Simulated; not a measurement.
**As3O and its competing phases**

The calculation used an electronic-structure code, DFT PBE, scalar-relativistic, plane waves, PAW. All cells share a 420 eV cutoff and Γ-centred k meshes spaced at most about 0.3 Å⁻¹ (about 0.25 or finer for metals, 2π included). No spin polarisation.

Formation energies are uncorrected and refer to the elements' standard structures at the same level (O₂ as a molecule).

All energies are static (0 K, no zero-point motion). No dispersion correction is applied, so the spacing and binding between layers, chains or molecules are poorly described (As2O3 P2_1/c). The reference form of As is held partly by dispersion forces, which this level lacks.

The competitors are the elements and 3 reference phases of this chemical system (from databases or known types: As2O3, As2O5, AsO2), relaxed at the same level; other known phases may be missing.

The candidate was reached from: Cs3O type (P6_3/mcm).

```
As O
1.0
     5.28121    0.00000    0.00000
    -2.64061    4.57366    0.00000
     0.00000    0.00000    5.23198
As O
6 2
Direct
  0.37280 0.00000 0.25000
  0.37280 0.37280 0.75000
  0.00000 0.37280 0.25000
  0.62720 0.00000 0.75000
  0.62720 0.62720 0.25000
  0.00000 0.62720 0.75000
  0.00000 0.00000 0.00000
  0.00000 0.00000 0.50000
```

The lowest competing mixture at this composition:

| phase | space group | source | share of atoms | ΔE_f (eV/atom) |
| --- | --- | --- | --- | --- |
| As | - | element | 0.5833 | -0.0010 |
| As2O3 | P2_1/c (No. 14) | Materials Project | 0.4167 | -1.193 |

The lowest database cell of As (-0.0010) lies slightly below the reference, hence the non-zero entry.

Q: What are the hull's energy here, the candidate's formation energy and its margin?

A: The hull lies at -0.498 eV/atom, the weighted sum of the last column. The candidate has 0.247 eV/atom, which is 0.74 eV/atom above it. The candidate matches no cell in the subsets of the Crystallography Open Database and the Materials Project at hand. A phase this far over the hull is unlikely to be made.
